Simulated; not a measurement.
One crystal and one scan (scan of one atom of the cell) at two levels, PBE (plane waves to 420 eV, PAW, scalar-relativistic) and r2SCAN (plane waves to 500 eV, PAW, scalar-relativistic), each from its own relaxed cell and on its own mesh. The cell shown is that of PBE.

hypothetical YbSi$_{2}$ (fluorite)

```
YbSi2
1.0
    0.00000     3.22849     3.22849
    3.22849     0.00000     3.22849
    3.22849     3.22849     0.00000
Yb Si
1 2
Cartesian
  0.00000   0.00000   0.00000
  1.61425   1.61425   1.61425
  4.84274   4.84274   4.84274
```

In each cell atom 1 (Yb, nearest neighbour Si at 2.796 Å; its periodic images, 4.6 Å or more away, move with it) moves by s·(0.707, 0.707, 0.000) (along Cartesian [110]), the rest being held.

Energies are smeared free energies. YbSi2 is run without spin polarisation. YbSi2 was placed on the fluorite prototype; in this space group it isn't among the measured cells at hand, so it is a hypothetical phase, unless it forms under other conditions. YbSi2 was relaxed with its symmetry unable to fall. The filling of the f shell was not checked against other fillings, so treat energies with care. With partly filled bands, energies and forces of such displacements shift with the k mesh and the smearing. Both scans cover s from -0.560 to 0.560 Å.

ΔE (meV/cell), each from the undisplaced structure of its own level:

| s (Å) | PBE | r2SCAN |
|---|---|---|
| -0.560 | 1556 | withheld |
| -0.448 | 958 | 1010 |
| -0.336 | 520 | 549 |
| -0.224 | 225 | 238 |
| -0.112 | 55 | 58 |
| 0.000 | 0 | 0 |
| 0.112 | 55 | 58 |
| 0.224 | 225 | 238 |
| 0.336 | 520 | 549 |
| 0.448 | 958 | 1010 |
| 0.560 | 1556 | withheld |

Estimate the r2SCAN value at -0.560 from the PBE value there and the ratio of the two levels in the two nearest given rows on that side of the minimum.

At -0.448 and -0.336 the ratio r2SCAN/PBE averages 1.055, which gives 1.055 × 1556 = 1642 meV/cell. The calculation gives 1641 meV/cell, +5.5 % against PBE.

(A displaced cell: forces are minus the slopes of the energy, force constants its curvatures, and phonons follow from these.)
